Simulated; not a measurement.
**CmP (CsCl-type structure)**

Level of theory: DFT, PBE, scalar-relativistic, collinear spin; plane waves to 420 eV with PAW datasets, 10×10×10 k-mesh, Gaussian smearing of 0.05 eV; PAW files: the program's generated set soft_2.

```
CELL_PARAMETERS angstrom
3.49902 0.00000 0.00000
0.00000 3.49902 0.00000
0.00000 0.00000 3.49902
ATOMIC_POSITIONS crystal
Cm 0.00000 0.00000 0.00000
P 0.50000 0.50000 0.50000
```

This is a trial structure: such lanthanide and actinide compounds mostly take the rock-salt structure.

The geometry is fixed. Moments are started on Cm in several ways. q is the propagation vector of an order in a doubled cell, in units of this cell's reciprocal vectors; doubled cells take an equivalent mesh or are counted from a ferromagnetic run in the same cell, unless said otherwise. Energies count from the first row, the state in which the cell was relaxed.

The starts:
- ferromagnetic
- no spin polarisation
- antiparallel, q = (0, 0, 1/2)
- antiparallel, q = (0, 1/2, 1/2)
- antiparallel, q = (1/2, 1/2, 1/2)

(1) Which start ends lowest?

Answer:

(1) Lowest: ferromagnetic.

```csv
start,largest typed moment (μB),ΔE (meV/atom),gap on the mesh (eV),P (GPa),final spin moments (μB)
ferromagnetic,7.41,0.0,metal,0.0,Cm 6.71; P -0.10
no spin polarisation,0.00,2227.6,metal,-13.1,none
"antiparallel, q = (0, 0, 1/2)",7.00,19.3,metal,0.2,"Cm 6.64, -6.64"
"antiparallel, q = (0, 1/2, 1/2)",7.00,16.2,metal,0.2,"Cm 6.58, -6.58"
"antiparallel, q = (1/2, 1/2, 1/2)",7.00,25.5,metal,0.4,"Cm 6.58, -6.58"
```

The program noted a lower state or an instability beside: antiparallel, q = (0, 0, 1/2); antiparallel, q = (0, 1/2, 1/2). The lower rows of the table may be what it saw.

The cell was relaxed in the state of the first row, and its shape doesn't suit: antiparallel, q = (0, 0, 1/2) (uneven stress of 1.0 GPa).

The row without spin polarisation prices the pairing of the open shell's electrons, not a magnetic ordering energy.

Only orders that fit these small cells were tried, so the real crystal's order may be another.

Hund's first rule gives Cm³⁺ with 7 f electrons 7 unpaired spins, a spin moment of 7 μB; the run has 6.71 μB on Cm (atomic spheres) and 7.23 f electrons on orthogonalised orbitals. The moment is close to the ion's, so in this run the shell is localised and nearly fully polarised.

Without a U the 5f levels of Cm lie too near the Fermi level, so their share of the states there, and what hangs on it, is overstated. No spin–orbit coupling, a notable omission for heavy elements. Site moments are of spin, integrated over atomic spheres. A displaced or strained copy of the relaxed cell lay 1.8 meV/atom lower, so the structure isn't a true minimum at this level, unless the mesh, which matters in a metal, makes it so.

The state of the open shells isn't shown to be the lowest.

Run times: 8 of the runs behind this (inputs of 2 to 4 atoms) took 5.5 to 42 s of wall time each (median 28 s), on 2 threads (processor not recorded). The program was a development build.
